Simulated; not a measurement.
GaAs (rock salt, Fm-3m) at seven volumes, plane-wave PAW r²SCAN, scaled uniformly. One row is withheld.

```json
[
 {"V (Å³/atom)": "17.215", "P (GPa)": "9.70"},
 {"V (Å³/atom)": "17.782", "P (GPa)": "5.90"},
 {"V (Å³/atom)": "18.350", "P (GPa)": "2.70"},
 {"V (Å³/atom)": "18.917", "P (GPa)": "-0.01"},
 {"V (Å³/atom)": "19.485", "P (GPa)": "-2.28"},
 {"V (Å³/atom)": "20.052", "P (GPa)": "?"},
 {"V (Å³/atom)": "20.620", "P (GPa)": "-5.74"}
]
```

Task: Fit the shown pressures and predict the withheld one.

Result: Third-order Birch–Murnaghan: P = (3/2)B₀(x^(7/2) − x^(5/2))[1 + (3/4)(B′ − 4)(x − 1)] with x = (V₀/V)^(2/3). Least squares on the six rows gives V₀ = 18.916 Å³/atom, B₀ = 82.03 GPa, B′ = 4.82. At V = 20.052, x = 0.9619 and P = -4.16 GPa. The run itself gave -4.18 GPa.

The start of the workflow was typed in or built on a structure type; neither database checked (COD, Materials Project) lists it. It is not the phase usual at ambient conditions (space group No. 216). The cell was relaxed with r²SCAN under the symmetry of its start; whether a distortion lowers the energy is not shown.

Potentials: the earlier of the program's two PAW sets.
